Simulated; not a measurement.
Polymorphs of InAs, each relaxed with PBE in a plane-wave PAW code:

A: P6_3mc
a = 4.369 Å, b = 4.369 Å, c = 14.317 Å, α = 90.00°, β = 90.00°, γ = 120.00°

| atom | site | symmetry | x | y | z |
|---|---|---|---|---|---|
| In | 2a | 3m. | 0.0000 | 0.0000 | 0.0000 |
| In | 2b | 3m. | 0.3333 | 0.6667 | 0.2502 |
| As | 2a | 3m. | 0.0000 | 0.0000 | 0.3130 |
| As | 2b | 3m. | 0.3333 | 0.6667 | 0.0624 |

B: zinc blende (F-43m)
a = b = c = 6.186 Å, α = β = γ = 90.00°

```json
[
 {"atom": "As", "site": "4c", "symmetry": "-43m", "x": "0.2500", "y": "0.2500", "z": "0.2500"},
 {"atom": "In", "site": "4a", "symmetry": "-43m", "x": "0.0000", "y": "0.0000", "z": "0.0000"}
]
```

Order them by energy per atom at 0 K (lowest first) at the level PBE.

B (+0 meV/atom), A (+4 meV/atom)

Not the usual ambient phase: A. All cells were relaxed under the symmetry of their starts (and spin orders); stability against distortions was not tested throughout. Scalar-relativistic: spin–orbit coupling is off unless named, which matters more the heavier the elements.

Energies hold the estimated change up to a 700 eV cutoff; steps of a few meV lie near the error of the meshes.

Potentials: the later of the program's two PAW sets.
